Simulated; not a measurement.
## zincblende-structured RaS

Method: PBE, scalar-relativistic; no spin polarisation; PAW, 600 eV, 8×8×8 k-mesh, Gaussian smearing of 0.05 eV. The datasets are the program's generated set soft_2.

```yaml
crystal:
  lattice:
    - [0.00000, 3.62094, 3.62094]
    - [3.62094, 0.00000, 3.62094]
    - [3.62094, 3.62094, 0.00000]
  atoms:
    - { symbol: Ra, position: [0.00000, 0.00000, 0.00000] }
    - { symbol: S, position: [0.25000, 0.25000, 0.25000] }
```

This is a trial structure: the heavier alkaline earths' oxides and chalcogenides take the rock-salt structure.

The cell above was scaled in volume, its shape and atoms being fixed by the lattice's symmetry. Energies are counted from the cell above.

The cell is relaxed to zero pressure at this level.

| V (Å³/atom) | ΔE (meV/atom) | P from the stress (GPa) |
| --- | --- | --- |
| 44.864 | 12.40 | 1.60 |
| 45.576 | 6.37 | 1.12 |
| 46.525 | 1.52 | 0.53 |
| 47.475 | 0.00 | 0.00 |
| 48.424 | 1.48 | -0.49 |
| 49.374 | 5.67 | -0.92 |
| 50.798 | 16.47 | -1.49 |
| 52.222 | 32.00 | -1.99 |

Q: Do the energies and the pressures agree? Compare −ΔE/ΔV between neighbouring points (1 meV/Å³ = 0.1602 GPa) with the mean of their pressures.

A: 
```tsv
interval (Å³/atom)	−ΔE/ΔV (GPa)	mean P (GPa)
44.86 to 45.58	1.4	1.4
45.58 to 46.53	0.8	0.8
46.53 to 47.47	0.3	0.3
47.47 to 48.42	-0.2	-0.2
48.42 to 49.37	-0.7	-0.7
49.37 to 50.80	-1.2	-1.2
50.80 to 52.22	-1.7	-1.7
```
They differ by 0.01 GPa at most.

Q: What do the two routes give for V0, B0 and B0′?

A: A third-order Birch–Murnaghan fit of the energies: V0 = 47.47 Å³/atom, B0 = 25 GPa, B0′ = 4.1. A polynomial of P in ln V, with B = −dP/d ln V at P = 0: V0 = 47.47 Å³/atom, B0 = 25 GPa, B0′ = 4.1.

B0·V0 = 25.3 GPa × 47.47 Å³ = 7.50 eV/atom sets the scale: near the minimum ΔE ≈ ½ B0 V0 x², with x = V/V0 − 1, and a pressure of 0.25 GPa squeezes the volume by about 1 %. At the ends of the curve: x = −5.5 % predicts 11.3 meV/atom and the run gives 12.4; x = +10.0 % predicts 37.7 meV/atom and the run gives 32.0. Compression costs more and expansion less than the parabola says, since the crystal stiffens as it shrinks; B0′ measures that.

These numbers lack spin–orbit coupling.

Cost: 8 of the runs behind this (PBE single point; inputs of 2 atoms) took 2.4 to 14 s of wall time each (median 2.7 s), on 2 threads (processor not recorded). The program was a development build.
